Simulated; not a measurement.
BP:
```
CELL_PARAMETERS angstrom
      6.23416     0.00000     0.00000
      0.00000     3.21723     0.00000
      0.00000     0.00000     5.36337
ATOMIC_POSITIONS crystal
  B  0.16261 0.25000 0.39969
  B  0.33739 0.75000 0.89969
  B  0.83739 0.75000 0.60031
  B  0.66261 0.25000 0.10031
  P  0.83851 0.25000 0.39236
  P  0.66149 0.75000 0.89236
  P  0.16149 0.75000 0.60764
  P  0.33851 0.25000 0.10764
```

Relaxed with r²SCAN+D4.

Problem. Give charges and volumes of the independent atoms from Bader basins, with the unnamed program at the r²SCAN+D4 level (PAW).

Solution. 

```
atom  Bader charge (e)  Bader volume (Å³)
----  ----------------  -----------------
B1               +0.64                7.3
P5               -0.64               19.6
```

Space group Pnma. The start of the workflow was typed in or built on a structure type; neither database checked (COD, Materials Project) lists it. It is not the phase usual at ambient conditions (space group No. 216). The cell was relaxed with r²SCAN+D4 under the symmetry of its start; whether a distortion lowers the energy is not shown. The volume moved by 25 % from the start of the relaxation.

Potentials: the later of the program's two PAW sets.
